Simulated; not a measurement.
P (simple cubic, Pm-3m) at seven volumes, PBE in a plane-wave PAW code, scaled uniformly. One row is withheld.

| V (Å³/atom) | P (GPa) |
|---|---|
| 13.258 | 13.52 |
| 13.695 | 8.49 |
| 14.132 | 3.89 |
| 14.569 | 0.00 |
| 15.006 | -3.06 |
| 15.444 | ? |
| 15.881 | -7.27 |

Task: Fit the shown pressures and predict the withheld one.

Result: P = (3/2)B₀(x^(7/2) − x^(5/2))[1 + (3/4)(B′ − 4)(x − 1)] with x = (V₀/V)^(2/3). Least squares on the six rows gives V₀ = 14.585 Å³/atom, B₀ = 110 GPa, B′ = 5.57. At V = 15.444, x = 0.9626 and P = -5.37 GPa. The run itself gave -5.50 GPa.

This is a known high-pressure phase of the composition, computed here at zero pressure and temperature. Symmetry was held in the PBE relaxation; whether a distortion lowers the energy is not shown.

Potentials: the later of the program's two PAW sets.
